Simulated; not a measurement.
C:
```
CELL_PARAMETERS angstrom
      2.50771     0.00000     0.00000
     -1.25385     2.17174     0.00000
      0.00000     0.00000    12.36809
ATOMIC_POSITIONS crystal
  C  0.66667 0.33333 0.35492
  C  0.33333 0.66667 0.64508
  C  0.33333 0.66667 0.85492
  C  0.66667 0.33333 0.14508
  C  0.66667 0.33333 0.02077
  C  0.33333 0.66667 0.97923
  C  0.33333 0.66667 0.52077
  C  0.66667 0.33333 0.47923
  C  0.00000 0.00000 0.68686
  C  0.00000 0.00000 0.31314
  C  0.00000 0.00000 0.18686
  C  0.00000 0.00000 0.81314
```

Relaxed with PBEsol.

Task: Decompose the optical modes at the zone centre into irreducible representations, and say which are infrared and Raman allowed.

Result: Point group 6/mmm: Γ_opt = 3A1g + 2A2u + 3B1g + 3B2u + 3E1g + 2E1u + 3E2g + 3E2u. Infrared: A2u, E1u. Raman: A1g, E1g, E2g.

Task: Assign frequencies (DFPT, DFT-PBEsol with PAW potentials).

Result: E2u 287, E2g 297, E1g 470, E1u 484, B1g 486, B2u 492, E2u 536, A2u 874, A1g 879, B2u 1058, E2g 1211, E1u 1224, E1g 1237, B1g 1246, A1g 1276, E2g 1277, E2u 1278, B2u 1294, A2u 1297, E1g 1306, A1g 1308, B1g 1317 cm⁻¹.

Subscripts of B labels follow the axes of the standard setting.

Space group P6_3/mmc. The workflow started from a Materials Project entry (that database holds measured and hypothetical structures alike). Its sites differ from those of the usual phase in this space group: another stacking or structure type. Symmetry was held in the PBEsol relaxation; phonons on a q-mesh show no instability.

Potentials: the earlier of the program's two PAW sets. The files were generated under PBE; for other functionals the program regenerates the frozen cores, and for LDA and PBEsol the local potential too.
